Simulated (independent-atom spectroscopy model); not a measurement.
## X-ray reflectivity of Sn / LiF / InP

Calculated: specular X-ray reflectivity by Parratt recursion with Névot-Croce roughness and Henke factors; no beam divergence or background; θ is the grazing angle of incidence, not 2θ. Photon energy 8047.8 eV; layers from the top.

```tsv
layer	density (g/cm³)	thickness (nm)	roughness of its top (nm)
Sn	6.91	3.71	0.54
LiF	2.27	34.9	0.61
InP	4.81	substrate	0.73
```

(θ (°), log₁₀ R): (0.080, -0.03), (0.110, -0.04), (0.140, -0.05), (0.170, -0.07), (0.200, -0.09), (0.230, -1.04), (0.260, -0.19), (0.290, -0.39), (0.320, -0.46), (0.350, -1.37), (0.380, -0.87), (0.410, -0.88), (0.440, -1.35), (0.470, -1.33), (0.500, -1.18), (0.530, -1.42), (0.560, -1.74), (0.590, -1.56), (0.620, -1.57), (0.650, -1.89), (0.680, -2.05), (0.710, -1.89), (0.740, -1.99), (0.770, -2.35), (0.800, -2.39), (0.830, -2.28), (0.860, -2.46), (0.890, -2.86), (0.920, -2.80), (0.950, -2.73), (0.980, -3.01), (1.010, -3.47), (1.040, -3.28), (1.070, -3.27), (1.100, -3.75), (1.130, -4.21), (1.160, -3.80), (1.190, -3.96), (1.220, -4.96), (1.250, -4.38), (1.280, -4.14), (1.310, -4.60), (1.340, -4.68), (1.370, -4.15), (1.400, -4.18), (1.430, -4.52), (1.460, -4.30), (1.490, -4.08), (1.520, -4.19), (1.550, -4.40)

The reflectivity stays below one half from 0.29° on. Away from its ends the grid shows 12 minima deeper than 0.02 in log₁₀ R, and log₁₀ R is -4.4 at 1.55°. Above the critical angle this step would barely resolve the fastest fringes.
